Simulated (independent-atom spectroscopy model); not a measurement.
Simulated ion backscattering from a thin film (Rutherford cross sections with L'Ecuyer screening, mean atomic weights, no energy loss or resonances); ideal resolution, and atoms about as light as the ion give no peak. Conditions: 2 MeV ⁴He ions, scattering angle 150°.

Q: Which composition gives this spectrum?

| energy (keV) | relative intensity |
| --- | --- |
| 1769 | 48.1 |
| 1796 | 100.0 |

In this model the signal per atom, relative to the largest, is 0.801 for the peak at 1769, 1.00 for the peak at 1796.

A. La₃Sb
B. LaSb
C. La₅Sb₃
D. LaSb₂

A: C. Assignments: 1769 Sb, 1796 La. Intensity over signal per atom gives Sb 48.1/0.801 ≈ 60, La 100.0/1.00 ≈ 100, in the ratio 3 : 5.
